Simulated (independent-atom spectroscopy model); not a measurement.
# X-ray reflectivity of B₄C / InP

Calculated: specular X-ray reflectivity by Parratt recursion with Névot-Croce roughness and Henke factors; no beam divergence or background; θ is the grazing angle of incidence, not 2θ. Photon energy 8047.8 eV; layers from the top.

| layer | density (g/cm³) | thickness (nm) | roughness of its top (nm) |
| --- | --- | --- | --- |
| B₄C | 2.23 | 3.29 | 0.84 |
| InP | 4.81 | substrate | 0.12 |

```
θ (°)  log₁₀ R
  0.1    -0.01
 0.15    -0.02
  0.2    -0.04
 0.25    -0.08
  0.3    -0.36
 0.35    -1.12
  0.4    -1.62
 0.45    -2.04
  0.5    -2.42
 0.55    -2.81
  0.6    -3.20
 0.65    -3.60
  0.7    -3.94
 0.75    -4.08
  0.8    -4.05
 0.85    -3.97
  0.9    -3.90
 0.95    -3.87
    1    -3.86
 1.05    -3.87
  1.1    -3.90
 1.15    -3.94
  1.2    -3.99
 1.25    -4.05
  1.3    -4.12
 1.35    -4.19
  1.4    -4.27
 1.45    -4.36
  1.5    -4.45
 1.55    -4.54
  1.6    -4.63
 1.65    -4.71
  1.7    -4.80
 1.75    -4.88
  1.8    -4.95
 1.85    -5.02
  1.9    -5.07
 1.95    -5.13
    2    -5.17
 2.05    -5.21
  2.1    -5.25
 2.15    -5.29
  2.2    -5.32
 2.25    -5.36
  2.3    -5.39
 2.35    -5.43
  2.4    -5.46
 2.45    -5.50
  2.5    -5.54
 2.55    -5.57
```

The reflectivity stays below one half from 0.3° on. Away from its ends the grid shows 1 minimum deeper than 0.02 in log₁₀ R, and log₁₀ R is -5.6 at 2.55°.
